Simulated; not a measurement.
Input:

Input:
```yaml
crystal:
  lattice:
    - [3.2500284739, 0.0, 0.0]
    - [-1.6250142369, 2.8146072214, 0.0]
    - [0.0, 0.0, 5.221859326]
  atoms:
    - { symbol: Zn, position: [0.6666666667, 0.3333333333, 0.0028624807] }
    - { symbol: Zn, position: [0.3333333333, 0.6666666667, 0.5028624807] }
    - { symbol: O, position: [0.6666666667, 0.3333333333, 0.6223375193] }
    - { symbol: O, position: [0.3333333333, 0.6666666667, 0.1223375193] }
kpoints:
  mp_grid: { grid: [7, 7, 4] }
  band_path:
    path:
      - [[0.0, 0.0, 0.0], [0.5, 0.0, 0.0], [0.3333333333, 0.3333333333, 0.0], [0.0, 0.0, 0.0], [0.0, 0.0, 0.5], [0.5, 0.0, 0.5], [0.3333333333, 0.3333333333, 0.5], [0.0, 0.0, 0.5]]  # Γ-M-K-Γ-A-L-H-A
      - [[0.5, 0.0, 0.5], [0.5, 0.0, 0.0]]  # L-M
      - [[0.3333333333, 0.3333333333, 0.5], [0.3333333333, 0.3333333333, 0.0]]  # H-K
    npoints: 3
hamiltonian:
  xc: hse06
  pseudopotentials: { kind: paw }
scf:
  n_extra_bands: 8
  occupations: { method: fixed }
checkpoint: { write: static.run }
output:
  forces: true
  stress: true
  eigenvalues: true
  dos:
    e_range: [-15.0, 12.0]
    de: 0.05
    projected: { site_lists: { cell: [O, Zn] } }
```

Output (shortened):

```
WARN output.stress: scf.convergence.dr2_threshold = 1e-7 eV (the SCF's general default) is looser than the 4e-10 eV advised for a printed stress (1e-10 eV for …
WARN output.stress: scf.exx.energy_threshold = 1e-6 eV is looser than the 4e-8 eV advised for a stress under a hybrid functional (1e-8 eV for each atom of the …
Pseudopotential: Zn, paw, valence charge 12
Pseudopotential: O, paw, valence charge 6
Functional definition: HSE06
davidson cushion auto → on  (no smearing: the cushion is to keep the highest requested band from converging to the state above it …
Crystal: 4 atoms, lattice volume = 47.767 Å³
Basis set: ecut = 420 eV, 941 PW (Γ), exchange–correlation on 48×48×72 points (8 copies of the dense FFT grid, shifted against one another)
Bands: 26, of which v1, the nominal top of the filled ones, is band 18 counted from 1 (17 counted from 0)
Symmetry: 12 space group operations
Space group: P63mc (ITA 186), of the structure as read, at distance tolerance 3.6e-5 Å
k-points: 24 of 196 (time reversal used)
SCF iter   1: F=—  HF=-7773.683449 eV  |F-HF|=—  |Δ(HF+E_count)|=         —  Δρ=2.25e-3  dr2=1.32e-3  ethr=1.77e-3  ⟨swp⟩=8.8  Hψ=3303  notcnv=0
preconditioner: auto → none
SCF iter   2: F=—  HF=-7773.683442 eV  |F-HF|=—  |Δ(HF+E_count)|=   7.49e-6  Δρ=1.42e-3  dr2=5.67e-4  ethr=3.68e-6  ⟨swp⟩=4.0  Hψ=2367  notcnv=0
iter 3 solved again at ethr=3.04e-8 eV; its pass at ethr=1.57e-6 eV (dr2=1.10e-5 eV) is discarded
SCF iter   3: F=-7773.683260 eV  HF=-7773.683193 eV  |F-HF|=6.66e-5  |Δ(HF+E_count)|=   2.48e-4  Δρ=2.75e-4  dr2=1.10e-5  ethr=3.04e-8  ⟨swp⟩=2.9  Hψ=3277  notcnv=0
SCF 1 stopped early in 3 iterations: F = -7773.683260 eV  dr2 = 1.10e-5
Crystal: 4 atoms, lattice volume = 47.767 Å³
Exchange kernel: α = 0.2500, screened, ω = 0.2079 Å⁻¹, Wigner–Seitz truncation, v(0) = 1046.2824 eV·Å³, q-mesh 7×7×4, nearest image of the exchange supercell L …
Frozen-core exchange: fock
SCF iter   1: F=—  HF=-7773.459598 eV  |F-HF|=—  |Δ(HF+E_count)|=         —  Δρ=2.66e-2  dr2=1.85e-1  ethr=3.06e-7  ⟨swp⟩=6.7  Hψ=3488  notcnv=0
preconditioner: auto → none
SCF iter   2: F=—  HF=-7773.401660 eV  |F-HF|=—  |Δ(HF+E_count)|=   5.79e-2  Δρ=4.59e-3  dr2=7.35e-3  ethr=3.06e-7  ⟨swp⟩=5.0  Hψ=3026  notcnv=0
SCF iter   3: F=—  HF=-7773.416601 eV  |F-HF|=—  |Δ(HF+E_count)|=   1.49e-2  Δρ=5.81e-3  dr2=8.02e-3  ethr=3.06e-7  ⟨swp⟩=4.2  Hψ=2641  notcnv=0
SCF iter   4: F=—  HF=-7773.415382 eV  |F-HF|=—  |Δ(HF+E_count)|=   1.22e-3  Δρ=2.22e-3  dr2=1.05e-3  ethr=3.06e-7  ⟨swp⟩=4.0  Hψ=2354  notcnv=0
SCF iter   5: F=—  HF=-7773.416636 eV  |F-HF|=—  |Δ(HF+E_count)|=   1.25e-3  Δρ=1.13e-3  dr2=3.95e-4  ethr=3.06e-7  ⟨swp⟩=4.0  Hψ=2247  notcnv=0
SCF iter   6: F=—  HF=-7773.416517 eV  |F-HF|=—  |Δ(HF+E_count)|=   1.19e-4  Δρ=5.30e-4  dr2=1.30e-4  ethr=3.06e-7  ⟨swp⟩=3.2  Hψ=2026  notcnv=0
SCF iter   7: F=-7773.416478 eV  HF=-7773.416481 eV  |F-HF|=2.64e-6  |Δ(HF+E_count)|=   3.61e-5  Δρ=3.99e-5  dr2=1.56e-6  ethr=3.06e-7  ⟨swp⟩=3.0  Hψ=1540  notcnv=0
SCF 2 stopped early in 7 iterations: F = -7773.416478 eV  dr2 = 1.56e-6
  Residual-converged pass: ⟨swp⟩=4.0  Hψ=1944  notcnv=0  max |occ|·‖R‖ = 6.1e-6 eV (tolerance 6.7e-6 eV)  dr2=1.51e-6  dr2_onsite=5.25e-8  max |Δocc| = 0.0e0
hybrid outer 1: dexx = +2.403e-2 eV, tail = 9.23e-5 eV
Crystal: 4 atoms, lattice volume = 47.767 Å³
Exchange kernel: α = 0.2500, screened, ω = 0.2079 Å⁻¹, Wigner–Seitz truncation, v(0) = 1046.2824 eV·Å³, q-mesh 7×7×4, nearest image of the exchange supercell L …
Frozen-core exchange: fock
SCF iter   1: F=—  HF=-7773.415215 eV  |F-HF|=—  |Δ(HF+E_count)|=         —  Δρ=1.37e-4  dr2=6.88e-6  ethr=1.28e-6  ⟨swp⟩=3.0  Hψ=1494  notcnv=0
preconditioner: auto → none
SCF iter   2: F=—  HF=-7773.415216 eV  |F-HF|=—  |Δ(HF+E_count)|=   6.80e-7  Δρ=1.72e-5  dr2=3.41e-7  ethr=1.38e-8  ⟨swp⟩=4.0  Hψ=2162  notcnv=0
SCF iter   3: F=—  HF=-7773.415217 eV  |F-HF|=—  |Δ(HF+E_count)|=   1.47e-6  Δρ=1.81e-5  dr2=1.04e-7  ethr=2.23e-10  ⟨swp⟩=4.2  Hψ=2238  notcnv=0
SCF iter   4: F=—  HF=-7773.415217 eV  |F-HF|=—  |Δ(HF+E_count)|=   1.90e-8  Δρ=1.78e-6  dr2=4.25e-9  ethr=2.23e-10  ⟨swp⟩=3.0  Hψ=1664  notcnv=0
SCF iter   5: F=-7773.415217 eV  HF=-7773.415217 eV  |F-HF|=2.69e-9  |Δ(HF+E_count)|=   2.26e-8  Δρ=2.94e-6  dr2=3.20e-9  ethr=1.63e-12  ⟨swp⟩=4.6  Hψ=2496  notcnv=0
SCF 3 converged in 5 iterations: F = -7773.415217 eV  dr2 = 3.20e-9
  Residual-converged pass: ⟨swp⟩=2.0  Hψ=1089  notcnv=0  max |occ|·‖R‖ = 6.1e-7 eV (tolerance 6.3e-7 eV)  dr2=3.21e-9  dr2_onsite=4.44e-10  max |Δocc| = 0.0e0
hybrid outer 2: dexx = +1.399e-6 eV, tail = 3.49e-8 eV, Δε = 5.05e-3 eV (about 1.24e-4 eV left of the loop's levels), ΔF = 7.88e-4 eV/Å (tail 2.48e-4)
the search or the solves at the SCF's close seem to have found levels that the self-consistency loop had missed (the run counts 1) …
NSCF: frozen V_eff on 30 k-points
hybrid SCF converged: 2 outer / 12 inner (+3 warm-up), last move |dexx| = 1.40e-6 eV, tail = 3.49e-8 eV
Stability not checked (fock_operator)
Free energy (F): -7773.415217 eV
Frozen-core exchange: fock
Harris-Foulkes:  -7773.415217 eV  (|F-HF|=2.69e-9)
Internal energy: -7773.415217 eV  (E = F + TS)
E sigma→0 (E₀):  -7773.415217 eV
Fermi energy:    5.887706 eV
--- Per-component energies (eV) ---
  E_band       = -9.698299
  E_kinetic    = 612.962666
  E_local      = -4029.518824  (includes V_loc(G=0)·N_el)
  E_nonlocal   = 1341.640347
  E_hartree    = 1666.822327
  E_xc         = -333.937889
  E_vxc        = -230.565048  (∫ρ·V_xc dr)
  E_exx        = -122.701587  (= α·E_x^exact, valence–valence)
  E_paw        = -3950.724095  (= ΣΔE_a)
  E_vpaw       = -792.465627  (= ΣTr[D̂ρ^β])
  E_aug_tail   = 0.004181  (compensation charges beyond the density's cutoff)
  E_ewald      = -2959.190357
  E_core_change = 1.228014  (= ΣΔE_core)
  E_smearing   =  0.000000  (= −TS)
  E_closure    = 0.000000  (closes the sum)
  Σ components = -7773.415217   (vs F -7773.415217, Δ=0.00e0)
  [band-id]    e_kinetic+e_local+e_nonlocal+2·e_hartree+e_vxc+2·e_exx+e_vpaw+e_augmentation_tail = -9.700824   (vs E_band -9.698299, Δ=-2.53e-3)
--- Forces (eV/Å), atoms counted from 1 ---
  atom   1  Zn     0.00000000     0.00000000    -0.00005368
  atom   2  Zn     0.00000000     0.00000000    -0.00005368
  atom   3  O      0.00000000     0.00000000     0.00007561
  atom   4  O      0.00000000     0.00000000     0.00007561
  max |Σ_I F_I| component: 4.39e-5 eV/Å
--- Stress (GPa, compression-positive) ---
       -0.000911       0.000000       0.000000
        0.000000      -0.000911       0.000000
        0.000000       0.000000      -0.005321
  P = ⅓ Tr σ = -0.0024 GPa (-0.024 kbar)
--- Band table (eV; the first three rows and the last of 24) ---
  k-point 0: bands = ["-13.5385", "-12.7948", "-0.7889", "-0.7889", "-0.7411", "-0.6000", "-0.6000", "0.0295", "0.2332", "0.2332", "0.4280", "0.4280", "0.9122", "5.0489", "5.0489", "5.8154", "5.8877", "5.8877", "8.3968", "13.1116", "16.1949", "20.9105", …
  k-point 1: bands = ["-13.4340", "-12.9082", "-0.7882", "-0.7732", "-0.7732", "-0.6407", "-0.6407", "-0.4825", "0.2716", "0.2716", "0.4103", "0.4103", "1.8886", "4.9058", "5.1741", "5.1741", "5.7670", "5.7670", "9.4417", "12.5478", "16.6707", "20.3459", …
  k-point 2: bands = ["-13.1756", "-13.1756", "-0.7914", "-0.7914", "-0.7191", "-0.7191", "-0.7191", "-0.7191", "0.3509", "0.3509", "0.3509", "0.3509", "3.4013", "3.4013", "5.4729", "5.4729", "5.4729", "5.4729", "11.1453", "11.1453", "18.0846", "18.0846", …
  k-point 23: bands = ["-12.6750", "-12.6750", "-0.6533", "-0.6533", "-0.4240", "-0.4240", "-0.0824", "-0.0824", "0.3035", "0.3035", "0.6868", "0.6868", "1.7881", "1.7881", "3.1707", "3.1707", "4.6021", "4.6021", "14.9181", "14.9181", "16.5907", "16.5907", …
```

Cost: about 5 core-minutes (a rough figure) on shared cores.

Space group P6_3mc (wurtzite). The cell was relaxed with HSE06 under the symmetry of its start.

Potentials: the later of the program's two PAW sets.

The program is a plane-wave DFT code.
